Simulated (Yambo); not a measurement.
Absorption of Rb2O (space group R-3m, No. 166, within 0.06 Å of Fm-3m) with and without the electron-hole interaction (Yambo, LDA bands; 6×6×6 mesh, 3 valence and 9 conduction bands, static screening with 47 bands and a 4 Ry block, scissor 1.46 eV, Tamm-Dancoff; field along x). Axes are Cartesian, with cell vectors (Å) (2.31, 1.33, 3.78), (-2.31, 1.33, 3.78), (0.00, -2.66, 3.78).

| E (eV) | Im ε, BSE | Im ε, independent quasiparticles |
|---|---|---|
| 2.40 | 0.16 | 0.06 |
| 2.50 | 0.19 | 0.07 |
| 2.60 | 0.22 | 0.07 |
| 2.70 | 0.26 | 0.08 |
| 2.80 | 0.31 | 0.09 |
| 2.90 | 0.38 | 0.09 |
| 3.00 | 0.50 | 0.10 |
| 3.10 | 0.69 | 0.12 |
| 3.20 | 1.04 | 0.13 |
| 3.30 | 1.72 | 0.15 |
| 3.40 | 2.59 | 0.18 |
| 3.50 | 2.53 | 0.21 |
| 3.60 | 2.53 | 0.27 |
| 3.70 | 3.47 | 0.36 |
| 3.80 | 4.79 | 0.52 |
| 3.90 | 5.79 | 0.70 |
| 4.00 | 7.29 | 0.73 |
| 4.10 | 6.63 | 0.78 |
| 4.20 | 5.20 | 0.93 |
| 4.30 | 3.94 | 1.34 |
| 4.40 | 3.64 | 2.18 |
| 4.50 | 3.28 | 3.23 |
| 4.60 | 2.71 | 3.78 |
| 4.70 | 2.03 | 3.73 |
| 4.80 | 1.39 | 4.15 |
| 4.90 | 1.02 | 5.08 |
| 5.00 | 0.80 | 5.71 |
| 5.10 | 0.68 | 6.13 |
| 5.20 | 0.66 | 5.03 |
| 5.30 | 0.67 | 3.40 |
| 5.40 | 0.67 | 2.13 |
| 5.50 | 0.75 | 1.44 |
| 5.60 | 0.99 | 1.17 |
| 5.70 | 1.42 | 0.95 |
| 5.80 | 2.12 | 0.71 |
| 5.90 | 2.79 | 0.57 |
| 6.00 | 2.75 | 0.51 |
| 6.10 | 2.40 | 0.52 |
| 6.20 | 2.67 | 0.60 |
| 6.30 | 2.98 | 0.70 |
| 6.40 | 2.85 | 0.82 |
| 6.50 | 2.76 | 0.87 |
| 6.60 | 2.27 | 0.86 |
| 6.70 | 2.02 | 1.04 |
| 6.80 | 1.93 | 1.32 |
| 6.90 | 2.12 | 1.66 |
| 7.00 | 2.34 | 2.03 |
| 7.10 | 2.56 | 2.29 |
| 7.20 | 2.37 | 2.54 |
| 7.30 | 2.07 | 2.63 |
| 7.40 | 2.05 | 2.64 |
| 7.50 | 1.98 | 2.92 |
| 7.60 | 2.04 | 3.18 |
| 7.70 | 2.18 | 3.01 |
| 7.80 | 2.46 | 2.75 |
| 7.90 | 2.56 | 2.51 |
| 8.00 | 2.51 | 2.27 |
| 8.10 | 1.99 | 2.06 |
| 8.20 | 1.79 | 2.21 |
| 8.30 | 1.65 | 2.57 |
| 8.40 | 1.61 | 2.64 |
| 8.50 | 1.66 | 2.65 |
| 8.60 | 1.54 | 2.57 |
| 8.70 | 1.22 | 2.39 |
| 8.80 | 1.03 | 2.05 |
| 8.90 | 0.88 | 1.93 |
| 9.00 | 0.87 | 2.03 |
| 9.10 | 1.01 | 2.17 |
| 9.20 | 1.14 | 2.17 |
| 9.30 | 0.98 | 1.88 |

The scissor comes from a G0W0 run whose convergence isn't established. Broadening 0.15 eV. The band window holds all transitions up to 11.4 eV. Fine structure above the onset can come from the mesh.

Geometry relaxed with LDA; primitive cell a = 4.6265 Å, b = 4.6265 Å, c = 4.6265 Å, α = 59.79°, β = 59.79°, γ = 59.79°.

The structure is a Materials Project entry; no match was found in the copy of COD used, and its stability was not checked.
